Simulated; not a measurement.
### Question
Free-standing sheets of Bi, P-4m2 layer and BrGe, capped honeycomb (chair)-type layer are relaxed with the unnamed program at the r²SCAN+D4 level (PAW). Aligned at the vacuum level, what band offsets and what type of junction result?

### Answer
Bi: VBM -4.63, CBM -3.05 eV; BrGe: VBM -5.86, CBM -5.46 eV. Valence offset 1.23 eV (Bi higher), conduction offset 2.41 eV (BrGe lower): type III (broken gap).

Natural alignment of Kohn–Sham levels: no interface dipole, strain or quasiparticle shift.

All cells were relaxed under the symmetry of their starts (and spin orders); stability against distortions was not tested throughout. Scalar-relativistic: spin–orbit coupling is off unless named, which matters more the heavier the elements. Constructed layers (a layer type filled with these elements): Bi, P-4m2 layer; BrGe, capped honeycomb (chair)-type layer.

Potentials: the later of the program's two PAW sets.
